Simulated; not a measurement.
Crystals of one structure type (rock salt), relaxed and computed with r²SCAN in a plane-wave PAW code.

```json
[
 {"crystal": "MoRu", "a (Å)": "5.072", "ΔH_f (eV/atom)": "0.90", "B₀ by P(V) fit (GPa)": "230"},
 {"crystal": "MoPd", "a (Å)": "5.184", "ΔH_f (eV/atom)": "1.17", "B₀ by P(V) fit (GPa)": "184"},
 {"crystal": "TeMo", "a (Å)": "5.549", "ΔH_f (eV/atom)": "0.92", "B₀ by P(V) fit (GPa)": "118"},
 {"crystal": "TaMo", "a (Å)": "5.311", "ΔH_f (eV/atom)": "1.07", "B₀ by P(V) fit (GPa)": "177"},
 {"crystal": "MoW", "a (Å)": "5.212", "ΔH_f (eV/atom)": "1.40", "B₀ by P(V) fit (GPa)": "209"},
 {"crystal": "MoPt", "a (Å)": "5.216", "ΔH_f (eV/atom)": "0.73", "B₀ by P(V) fit (GPa)": "213"}
]
```

Typed or built starts, not in the databases checked: MoRu, rock salt; MoPd, rock salt; TeMo, rock salt; TaMo, rock salt; MoW, rock salt; MoPt, rock salt. Unstable at this level: MoRu, rock salt; MoPd, rock salt; TeMo, rock salt; TaMo, rock salt; MoW, rock salt. All cells were relaxed under the symmetry of their starts (and spin orders); stability against distortions was not tested throughout. Rows with no word on spin ran without spin polarisation. Scalar-relativistic: spin–orbit coupling is off unless named, which matters more the heavier the elements.

Potentials: the earlier of the program's two PAW sets.

Formation energies count from the lowest solids of the elements computed at the same level, not from gases.
